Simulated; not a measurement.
With DFT-PBEsol with PAW potentials, HfO2 in the fluorite structure (Fm-3m) relaxes to a = 5.044 Å. Hf has 8 nearest neighbours from 2.18 Å (cubic); O has 4 nearest neighbours from 2.18 Å (tetrahedral). Its formation energy from the elements is -3451 meV/atom, with no fitted shifts.

The Kohn–Sham gap is 3.69 eV (direct). The valence maximum lies at X and the conduction minimum at X (3 equivalent valleys). The screened hybrid HSE06 puts the gap at 5.43 eV. Gap from PBEsol with spin–orbit coupling: 3.69 eV. The electron mass is 0.70, 0.70, 1.1 mₑ (principal values). The hole mass is 0.28, 3.0, 3.0 mₑ (principal values).

The bulk modulus is 264 GPa. The relaxed-ion elastic constants in GPa are C11 = 576, C12 = 109, C44 = 69.8. The elastic constants imply a Debye temperature near 493 K. Perturbation theory gives ε∞ = 5.38. Born charges are Hf +5.56, O -2.78 e.

This is a known high-temperature phase of the composition, computed here at zero pressure and temperature. The cell was relaxed with PBEsol under the symmetry of its start; its stability against distortions is not shown here. No spin polarisation was allowed. The references are the lowest solids computed at this level, not always the standard phases (solids in place of the gases). Spin–orbit coupling is left out wherever it is not named.

Potentials: the later of the program's two PAW sets.
